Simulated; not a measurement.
# Zr3TiC4 and its competing phases

These are results of DFT PBE, scalar-relativistic, plane waves, PAW, not measurements. All cells share a 420 eV cutoff and Γ-centred k meshes spaced at most about 0.3 Å⁻¹ (about 0.25 or finer for metals, 2π included). No spin polarisation.

Formation energies are uncorrected and refer to the elements' standard structures at the same level.

All energies are static (0 K, no zero-point motion). The reference form of C is held partly by dispersion forces, which this level lacks.

The competitors are the elements and 10 reference phases of this chemical system (from databases or known types, among them Ti2C, Ti3C2, Ti8C5, TiC, Zr10C9, ZrC, ZrTi, ZrTi2), relaxed at the same level; other known phases may be missing.

The candidate was reached from: Zr and Ti ordered on rock salt sites.

```cif
data_structure
_symmetry_space_group_name_H-M 'Pm-3m'
_symmetry_Int_Tables_number 221
_cell_length_a 4.6313
_cell_length_b 4.6313
_cell_length_c 4.6313
_cell_angle_alpha 90.000
_cell_angle_beta 90.000
_cell_angle_gamma 90.000
_cell_volume 99.34
loop_
_atom_site_label
_atom_site_type_symbol
_atom_site_symmetry_multiplicity
_atom_site_Wyckoff_symbol
_atom_site_fract_x
_atom_site_fract_y
_atom_site_fract_z
_atom_site_occupancy
Zr1 Zr 3 c 0.50000 0.00000 0.50000 1
Ti1 Ti 1 a 0.00000 0.00000 0.00000 1
C1 C 1 b 0.50000 0.50000 0.50000 1
C2 C 3 d 0.00000 0.50000 0.00000 1
```

The lowest competing mixture at this composition:

| phase | space group | source | share of atoms | ΔE_f (eV/atom) |
| --- | --- | --- | --- | --- |
| TiC | Fm-3m (No. 225) | textbook type | 0.2500 | -0.831 |
| ZrC | Fm-3m (No. 225) | textbook type | 0.7500 | -0.858 |

Q: What are the hull's energy here, the candidate's formation energy and its margin?

A: The hull lies at -0.851 eV/atom, the weighted sum of the last column. The candidate has -0.787 eV/atom, which is 64 meV/atom above it (65 meV/atom from unrounded values). The candidate matches no cell in the subsets of the Crystallography Open Database and the Materials Project at hand. It is metastable at best. Whether it is a true minimum wasn't tested by phonons.
